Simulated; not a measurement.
A run. Input:

Input:
```yaml
crystal:
  lattice:
    - [4.2935849768, 0.0, 0.0]
    - [-2.1467924884, 3.7183536632, 0.0]
    - [0.0, 0.0, 4.7913921158]
  atoms:
    - { symbol: Sr, position: [0.0, 0.0, 0.0] }
    - { symbol: Al, position: [0.6666666667, 0.3333333333, 0.5] }
    - { symbol: Ge, position: [0.3333333333, 0.6666666667, 0.5] }
kpoints:
  mp_grid: { grid: [11, 11, 9] }
hamiltonian:
  xc: r2scan
  pseudopotentials: { kind: paw }
scf:
  occupations: { method: gaussian, width: 0.05 }
relax:
  f_tol: 0.01
  max_steps: 60
  cell: { stress_tol: 0.008 }
output: { eigenvalues: true }
```

Output (shortened):

```
Pseudopotential: Sr, paw, valence charge 10
Pseudopotential: Al, paw, valence charge 3
Pseudopotential: Ge, paw, valence charge 14
Functional definition: r2SCAN
Crystal: 3 atoms, lattice volume = 76.495 Å³
Basis set: ecut = 500 eV, 1943 PW (Γ), exchange–correlation on 128×128×144 points (64 copies of the dense FFT grid, shifted against one another)
Bands: 18, of which v1, the nominal top of the filled ones, is band 14 counted from 1 (13 counted from 0)
Symmetry: 12 space group operations
Space group: P-6m2 (ITA 187), of the structure as read, at distance tolerance 4.2e-5 Å
k-points: 80 of 1089 (time reversal used)
SCF iter   1: F=—  HF=-8400.048037 eV  |F-HF|=—  |Δ(HF+E_count)|=         —  Δρ=4.06e-3  dr2=1.19e-2  dr2_τ=1.23e-2  ethr=1.77e-3  ⟨swp⟩=7.7  Hψ=9137  notcnv=0
preconditioner: auto → Kerker (q_TF=auto, 2.294 Å⁻¹)
SCF iter   2: F=—  HF=-8400.104361 eV  |F-HF|=—  |Δ(HF+E_count)|=   5.63e-2  Δρ=2.22e-3  dr2=5.78e-3  dr2_τ=8.44e-5  ethr=4.41e-5  ⟨swp⟩=2.0  Hψ=3493  notcnv=0  defer=27
SCF iter   3: F=—  HF=-8400.104382 eV  |F-HF|=—  |Δ(HF+E_count)|=   2.06e-5  Δρ=1.46e-3  dr2=2.93e-3  dr2_τ=4.27e-5  ethr=2.14e-5  ⟨swp⟩=1.0  Hψ=1413  notcnv=0  defer=27
SCF iter   4: F=—  HF=-8400.104283 eV  |F-HF|=—  |Δ(HF+E_count)|=   9.88e-5  Δρ=3.83e-4  dr2=1.19e-4  dr2_τ=1.81e-6  ethr=1.08e-5  ⟨swp⟩=2.3  Hψ=1926  notcnv=0  defer=27
SCF iter   5: F=—  HF=-8400.104335 eV  |F-HF|=—  |Δ(HF+E_count)|=   5.13e-5  Δρ=9.69e-5  dr2=1.55e-5  dr2_τ=9.31e-7  ethr=4.42e-7  ⟨swp⟩=2.3  Hψ=2147  notcnv=0  defer=27
SCF iter   6: F=—  HF=-8400.104335 eV  |F-HF|=—  |Δ(HF+E_count)|=   4.06e-7  Δρ=3.81e-5  dr2=1.73e-6  dr2_τ=9.34e-8  ethr=5.74e-8  ⟨swp⟩=2.1  Hψ=1758  notcnv=0  defer=27
SCF iter   7: F=—  HF=-8400.104336 eV  |F-HF|=—  |Δ(HF+E_count)|=   9.15e-7  Δρ=9.43e-6  dr2=1.48e-7  dr2_τ=5.24e-9  ethr=6.40e-9  ⟨swp⟩=2.9  Hψ=2447  notcnv=0  defer=27
SCF iter   8: F=-8400.104336 eV  HF=-8400.104336 eV  |F-HF|=2.66e-9  |Δ(HF+E_count)|=   1.54e-8  Δρ=2.65e-6  dr2=5.50e-9  dr2_τ=1.55e-9  ethr=3.70e-10  ⟨swp⟩=7.7  Hψ=7318  notcnv=0
SCF 1 converged in 8 iterations: F = -8400.104336 eV  dr2 = 5.50e-9
relax step   1: F+E_penalty+E_count = -8400.10433594 eV  Δ(F+E_penalty+E_count) = +0.000e0 eV  max|allowed force component| = 1.357e-16 eV/Å  Δτ_max = 0.0000 Å  P = -0.020 GPa  Ω = 76.495 Å³  (8 SCF iters, dr2 threshold 1.00e-7 eV, accepted)
Crystal: 3 atoms, lattice volume = 76.349 Å³
iter 1 solved again at ethr=3.26e-7 eV; its pass at ethr=3.10e-3 eV (dr2=8.80e-5 eV) is discarded
SCF iter   1: F=—  HF=-8400.104519 eV  |F-HF|=—  |Δ(HF+E_count)|=         —  Δρ=1.69e-4  dr2=4.95e-5  dr2_τ=9.13e-5  ethr=3.26e-7  ⟨swp⟩=3.0  Hψ=9893  notcnv=0
preconditioner: auto → Kerker (q_TF=auto, 2.294 Å⁻¹)
SCF iter   2: F=—  HF=-8400.104707 eV  |F-HF|=—  |Δ(HF+E_count)|=   1.88e-4  Δρ=1.13e-4  dr2=2.35e-5  dr2_τ=1.24e-7  ethr=1.83e-7  ⟨swp⟩=2.0  Hψ=2522  notcnv=0
SCF iter   3: F=—  HF=-8400.104699 eV  |F-HF|=—  |Δ(HF+E_count)|=   7.73e-6  Δρ=3.41e-5  dr2=9.05e-7  dr2_τ=1.38e-7  ethr=8.69e-8  ⟨swp⟩=2.0  Hψ=1771  notcnv=0
SCF iter   4: F=—  HF=-8400.104700 eV  |F-HF|=—  |Δ(HF+E_count)|=   9.62e-7  Δρ=2.11e-5  dr2=3.36e-7  dr2_τ=2.56e-8  ethr=6.60e-10  ⟨swp⟩=7.4  Hψ=7576  notcnv=0
SCF iter   5: F=-8400.104700 eV  HF=-8400.104700 eV  |F-HF|=2.59e-8  |Δ(HF+E_count)|=   2.13e-7  Δρ=7.70e-6  dr2=6.20e-8  dr2_τ=1.77e-9  ethr=6.60e-10  ⟨swp⟩=5.7  Hψ=6315  notcnv=0
SCF 2 converged in 5 iterations: F = -8400.104700 eV  dr2 = 6.20e-8
relax step   2: F+E_penalty+E_count = -8400.10470023 eV  Δ(F+E_penalty+E_count) = -3.643e-4 eV  max|allowed force component| = 2.714e-16 eV/Å  Δτ_max = 0.0000 Å  P = +0.004 GPa  Ω = 76.349 Å³  energy of the carried Pulay correction = +1.932e-5 eV  (5 SCF …
Crystal: 3 atoms, lattice volume = 76.323 Å³
iter 1 solved again at ethr=3.00e-8 eV; its pass at ethr=3.10e-3 eV (dr2=8.11e-6 eV) is discarded
SCF iter   1: F=—  HF=-8400.104712 eV  |F-HF|=—  |Δ(HF+E_count)|=         —  Δρ=5.03e-5  dr2=4.62e-6  dr2_τ=7.09e-6  ethr=3.00e-8  ⟨swp⟩=3.0  Hψ=9887  notcnv=0
preconditioner: auto → Kerker (q_TF=auto, 2.294 Å⁻¹)
SCF iter   2: F=—  HF=-8400.104722 eV  |F-HF|=—  |Δ(HF+E_count)|=   9.70e-6  Δρ=3.35e-5  dr2=2.21e-6  dr2_τ=1.17e-8  ethr=1.71e-8  ⟨swp⟩=2.0  Hψ=2522  notcnv=0
SCF iter   3: F=—  HF=-8400.104721 eV  |F-HF|=—  |Δ(HF+E_count)|=   5.96e-7  Δρ=1.16e-5  dr2=1.45e-7  dr2_τ=9.71e-9  ethr=8.18e-9  ⟨swp⟩=2.1  Hψ=1799  notcnv=0
SCF iter   4: F=—  HF=-8400.104721 eV  |F-HF|=—  |Δ(HF+E_count)|=   2.42e-8  Δρ=6.37e-6  dr2=3.28e-8  dr2_τ=2.27e-9  ethr=5.35e-10  ⟨swp⟩=2.0  Hψ=2442  notcnv=0
SCF iter   5: F=-8400.104721 eV  HF=-8400.104721 eV  |F-HF|=3.37e-10  |Δ(HF+E_count)|=   2.06e-8  Δρ=2.19e-6  dr2=5.88e-9  dr2_τ=1.25e-10  ethr=2.84e-11  ⟨swp⟩=5.3  Hψ=5880  notcnv=0
SCF 3 converged in 5 iterations: F = -8400.104721 eV  dr2 = 5.88e-9
relax step   3: F+E_penalty+E_count = -8400.10472138 eV  Δ(F+E_penalty+E_count) = -2.116e-5 eV  max|allowed force component| = 8.018e-17 eV/Å  Δτ_max = 0.0000 Å  P = -0.001 GPa  Ω = 76.323 Å³  energy of the carried Pulay correction = +2.258e-5 eV  (5 SCF …
Crystal: 3 atoms, lattice volume = 76.323 Å³
iter 1 solved again at ethr=9.45e-7 eV; its pass at ethr=3.10e-3 eV (dr2=2.55e-4 eV) is discarded
SCF iter   1: F=—  HF=-8400.104694 eV  |F-HF|=—  |Δ(HF+E_count)|=         —  Δρ=1.92e-5  dr2=1.56e-8  dr2_τ=1.43e-8  ethr=9.45e-7  ⟨swp⟩=3.2  Hψ=13439  notcnv=0
preconditioner: auto → Kerker (q_TF=auto, 2.294 Å⁻¹)
SCF iter   2: F=—  HF=-8400.104700 eV  |F-HF|=—  |Δ(HF+E_count)|=   5.79e-6  Δρ=9.67e-6  dr2=5.04e-9  dr2_τ=1.33e-8  ethr=5.79e-11  ⟨swp⟩=3.9  Hψ=3380  notcnv=0
SCF iter   3: F=—  HF=-8400.104701 eV  |F-HF|=—  |Δ(HF+E_count)|=   9.69e-7  Δρ=1.33e-6  dr2=9.68e-10  dr2_τ=5.40e-10  ethr=1.87e-11  ⟨swp⟩=2.0  Hψ=2044  notcnv=0
SCF iter   4: F=—  HF=-8400.104701 eV  |F-HF|=—  |Δ(HF+E_count)|=   5.89e-9  Δρ=7.89e-7  dr2=2.72e-10  dr2_τ=8.67e-11  ethr=3.59e-12  ⟨swp⟩=3.0  Hψ=2533  notcnv=0
SCF iter   5: F=—  HF=-8400.104701 eV  |F-HF|=—  |Δ(HF+E_count)|=   4.43e-9  Δρ=2.37e-7  dr2=3.69e-11  dr2_τ=4.25e-12  ethr=1.01e-12  ⟨swp⟩=2.0  Hψ=2442  notcnv=0
SCF iter   6: F=—  HF=-8400.104701 eV  |F-HF|=—  |Δ(HF+E_count)|=  2.27e-10  Δρ=8.90e-8  dr2=3.18e-12  dr2_τ=2.00e-12  ethr=1.36e-13 (applied; sched 1.00e-12)  ⟨swp⟩=2.0  Hψ=2442  notcnv=0
SCF iter   7: F=-8400.104701 eV  HF=-8400.104701 eV  |F-HF|=1.82e-12  |Δ(HF+E_count)|=  9.09e-12  Δρ=2.62e-8  dr2=3.88e-13  dr2_τ=8.12e-14  ethr=1.00e-12  ⟨swp⟩=5.6  Hψ=6176  notcnv=0
SCF 4 converged in 7 iterations: F = -8400.104701 eV  dr2 = 3.88e-13
relax step   4: F+E_penalty+E_count = -8400.10470093 eV  Δ(F+E_penalty+E_count) = +2.045e-5 eV  max|allowed force component| = 8.018e-17 eV/Å  Δτ_max = 0.0000 Å  P = -0.002 GPa  Ω = 76.323 Å³  stress off target by 3.31e-3 GPa  SCF on the basis re-selected at …
basis re-selected at this cell: Δ(F+E_penalty+E_count) = +2.045e-5 eV, ΔP =  0.000 GPa vs the last step
the relaxation is at rest under the 12 symmetry operations that the run kept from its start: a minimum is not shown …
SCF converged after 7 iterations
Free energy (F): -8400.104701 eV
Harris-Foulkes:  -8400.104701 eV  (|F-HF|=1.82e-12)
Internal energy: -8400.102329 eV  (E = F + TS)
E sigma→0 (E₀):  -8400.103515 eV
Entropy (-TS):   -0.002372 eV (-0.791 meV/atom)
Fermi energy:    8.158807 eV
--- Per-component energies (eV) ---
  E_band       = -255.233902
  E_kinetic    = 379.718081
  E_local      = -3333.961870  (includes V_loc(G=0)·N_el)
  E_nonlocal   = 630.718747
  E_hartree    = 1350.565756
  E_xc         = -269.218178
  E_vxc        = -276.103550  (∫ρ·V_xc dr)
  E_paw        = -5223.081458  (= ΣΔE_a)
  E_vpaw       = -371.017299  (= ΣTr[D̂ρ^β])
  E_aug_tail   = 0.000016  (compensation charges beyond the density's cutoff)
  E_vtau       = 14.280461  (kinetic-family band-sum trace: ∫τ·v_τ [+ j·A + Jᵃ·Aᵃ] dr)
  E_ewald      = -1933.551513
  E_core_change = -1.291910  (= ΣΔE_core)
  E_smearing   = -0.002372  (= −TS)
  E_closure    = 0.000000  (closes the sum)
  Σ components = -8400.104701   (vs F -8400.104701, Δ=0.00e0)
  [band-id]    e_kinetic+e_local+e_nonlocal+2·e_hartree+e_vxc+e_vpaw+e_augmentation_tail+e_vtau = -255.233902   (vs E_band -255.233902, Δ=7.63e-7)
--- Forces (eV/Å), atoms counted from 1 ---
  atom   1  Sr     0.00000000     0.00000000     0.00000000
  atom   2  Al     0.00000000     0.00000000     0.00000000
  atom   3  Ge     0.00000000     0.00000000     0.00000000
  max |Σ_I F_I| component: 7.40e-17 eV/Å
--- Stress (GPa, compression-positive) ---
       -0.003313       0.000000       0.000000
        0.000000      -0.003313       0.000000
        0.000000       0.000000       0.002000
  P = ⅓ Tr σ = -0.0015 GPa (-0.015 kbar)
--- Band table (eV; the first three rows and the last of 80) ---
  k-point 0: bands = ["-28.8029", "-16.8959", "-16.8959", "-16.8540", "-16.8493", "-16.8493", "-10.2920", "-10.1345", "-10.1345", "-2.7918", "6.0846", "6.5629", "6.5629", "7.5485", "8.8437", "10.8205", "10.8205", "12.5947"]
  k-point 1: bands = ["-28.8027", "-16.8959", "-16.8959", "-16.8539", "-16.8493", "-16.8493", "-10.3025", "-10.1339", "-10.1339", "-2.7374", "5.5567", "6.5977", "6.5977", "7.9964", "9.0465", "10.5514", "10.5514", "12.5876"]
  k-point 2: bands = ["-28.8022", "-16.8959", "-16.8959", "-16.8537", "-16.8494", "-16.8494", "-10.3289", "-10.1323", "-10.1323", "-2.5941", "4.7398", "6.6904", "6.6904", "8.4849", "9.7377", "10.1176", "10.1176", "11.9622"]
  k-point 79: bands = ["-28.7907", "-16.8947", "-16.8933", "-16.8511", "-16.8502", "-16.8501", "-10.3052", "-10.2601", "-10.2269", "-1.0102", "1.9033", "4.3050", "6.2423", "7.0786", "10.9105", "11.7068", "12.9874", "13.4015"]
--- Relaxed structure (3 steps of the walk, 3 accepted, 1 SCFs on fresh bases) ---
  F+E_penalty+E_count = -8400.10470093 eV   max|allowed force component| = 8.018e-17 eV/Å   (the final SCF, on the basis selected at the relaxed cell)
  cell:  # Å, volume = 76.3230 Å³
    - [4.298908706467464, 0.0, 0.0]
    - [-2.149454353233732, 3.7229641483509237, -2.391820126704963e-19]
    - [0.0, -3.0820489753034066e-19, 4.768794764333134]
  atoms:
    - { symbol: Sr, position: [0.0, 0.0, 0.0] }
    - { symbol: Al, position: [0.6666666666666666, 0.3333333333333333, 0.5] }
    - { symbol: Ge, position: [0.3333333333333333, 0.6666666666666666, 0.5] }
```

Cost: very roughly 100 core-seconds on shared cores.

The first step of the workflow began from a Materials Project structure, measured or hypothetical; the Crystallography Open Database copy checked does not list it. With Al and Ge taken as one species the cell has the higher symmetry P6/mmm, so it may be an ordered model of a mixed-site phase. Whether it is the stable phase at ambient conditions was not checked. The cell was relaxed with r²SCAN under the symmetry of its start; whether a distortion lowers the energy is not shown. Scalar-relativistic: spin–orbit coupling is off unless named, which matters more the heavier the elements.

Potentials: the later of the program's two PAW sets.

The program is a plane-wave DFT code.
